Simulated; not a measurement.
Polymorphs of NbIr, each relaxed with plane-wave PAW PBE:

A: rock salt (Fm-3m)
a = b = c = 5.271 Å, α = β = γ = 90.00°

```json
[
 {"atom": "Ir", "site": "4a", "symmetry": "m-3m", "x": "0.0000", "y": "0.0000", "z": "0.0000"},
 {"atom": "Nb", "site": "4b", "symmetry": "m-3m", "x": "0.5000", "y": "0.5000", "z": "0.5000"}
]
```

B: L1₀ or tetragonal B2 (P4/mmm)
a = 2.872 Å, b = 2.872 Å, c = 3.893 Å, α = 90.00°, β = 90.00°, γ = 90.00°

```csv
atom,site,symmetry,x,y,z
Nb,1d,4/mmm,0.5000,0.5000,0.5000
Ir,1a,4/mmm,0.0000,0.0000,0.0000
```

Task: Order them by energy per atom at 0 K (lowest first) at the level PBE.

Result: B (+0 meV/atom), A (+610 meV/atom)

Typed or built starts, not in the databases checked: A. Standing as an ambient phase not checked: B. All cells were relaxed under the symmetry of their starts (and spin orders); stability against distortions was not tested throughout. Rows with no word on spin ran without spin polarisation. Scalar-relativistic: spin–orbit coupling is off unless named, which matters more the heavier the elements.

Energies hold the estimated change up to a 700 eV cutoff; steps of a few meV lie near the error of the meshes.

Potentials: the later of the program's two PAW sets.
